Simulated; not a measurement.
TiPt: strain and displacement

```xyz
2
Lattice="3.1920 0.0000 0.0000 0.0000 3.1920 0.0000 0.0000 0.0000 3.1920" Properties=species:S:1:pos:R:3 pbc="T T T"
Ti    1.5960    1.5960    1.5960
Pt    0.0000    0.0000    0.0000
```

Atoms are numbered in the order listed.

The conventional cell has a = 3.192 Å, b = 3.192 Å, c = 3.192 Å, α = 90.00°, β = 90.00°, γ = 90.00°. Around Ti (atom 1) lie 8 Pt at 2.76 Å. Pt (atom 2) has 8 Ti at 2.76 Å as nearest neighbours.

The cell comes from COD entry 1523470, which wasn't checked; take it as a given geometry.

No spin–orbit coupling, which matters for the heavy atoms here.

These are results of DFT, PBEsol, all-electron PAW with datasets made for the crystal, scalar-relativistic, not measurements.


The unchanged cell is at -8.78 GPa.

In a metal, stresses and small energies carry noise from the k mesh.

x, y and z are the Cartesian axes of the cell as listed; fractional coordinates follow a strain, and an engineering shear is twice the off-diagonal strain component.

With equal xy, yz and zx engineering shear strains of -2 %: energy change +3 meV/atom; stress change (xx, yy, zz, yz, xz, xy) 0.17, 0.17, 0.17, 1.03, 1.03, 1.03 GPa, compression positive.

With equal xy, yz and zx engineering shear strains of -1 %: energy change under 1 meV/atom; stress change (xx, yy, zz, yz, xz, xy) 0.04, 0.04, 0.04, 0.49, 0.49, 0.49 GPa, compression positive.

Problem. With this change (equal xy, yz and zx engineering shear strains of +1 %), what becomes of the energy and stress?

Solution. Energy change under 1 meV/atom; stress change (xx, yy, zz, yz, xz, xy) 0.04, 0.04, 0.04, -0.44, -0.44, -0.44 GPa, compression positive.

Problem. With this change (equal xy, yz and zx engineering shear strains of +2 %), what becomes of the energy and stress?

Solution. Energy change +2 meV/atom; stress change (xx, yy, zz, yz, xz, xy) 0.16, 0.16, 0.16, -0.86, -0.86, -0.86 GPa, compression positive.

Run times: 5 timed runs behind this (inputs of 2 atoms) took 11 to 16 s of wall time each (median 12 s), on one thread of Arm Neoverse V2. Launch command: `dft run input.yaml --threads 1 --pin off --max-ram 3072MiB --backend cpu --events-out ev --progress --plain --runs-dir out`. The hosts were shared, and the program was a development build.
